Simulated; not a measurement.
FeP$_{2}$ in space group Pnnm (No. 58; Fe on 2a, P on 4g) under volume change, the unnamed program at the r²SCAN level (PAW), shape and atoms relaxed at each volume.

| V (Å³/atom) | E − E(relaxed) (meV/atom) | P (GPa) | gap on the k-mesh (eV) |
|---|---|---|---|
| 11.442 | [?] | [?] | [?] |
| 11.820 | [?] | [?] | [?] |
| 12.197 | 6.9 | 6.03 | 0.72 |
| 12.574 | 0.0 | 0.00 | 0.69 |
| 12.951 | 6.2 | -5.12 | 0.66 |
| 13.329 | 23.5 | -9.45 | 0.63 |
| 13.706 | 50.2 | -13.11 | 0.60 |

Problem. Some entries are withheld; supply them.

Solution. 
- 11.820, E − E(relaxed) (meV/atom): 29.3
- 11.820, P (GPa): 13.15
- 11.820, gap on the k-mesh (eV): 0.75
- 11.442, E − E(relaxed) (meV/atom): 69.8
- 11.442, P (GPa): 21.55
- 11.442, gap on the k-mesh (eV): 0.79

Problem. What does a third-order Birch–Murnaghan fit give for V₀, B₀ and B′?

Solution. V₀ = 12.57 Å³/atom, B₀ = 185 GPa, B′ = 4.5.

Problem. How does the gap respond to pressure near equilibrium?

Solution. dE_g/d ln V ≈ -1.0 eV, so dE_g/dP = −(dE_g/d ln V)/B₀ ≈ 5.5 meV/GPa (for the gap sampled on this mesh).

The workflow started from a Materials Project entry (that database holds measured and hypothetical structures alike); the Crystallography Open Database copy checked does not list it. Whether it is the stable phase at ambient conditions was not checked. The r²SCAN relaxation kept the symmetry of its start; its stability against distortions is not shown here. The run is not spin-polarised.

Potentials: the later of the program's two PAW sets.
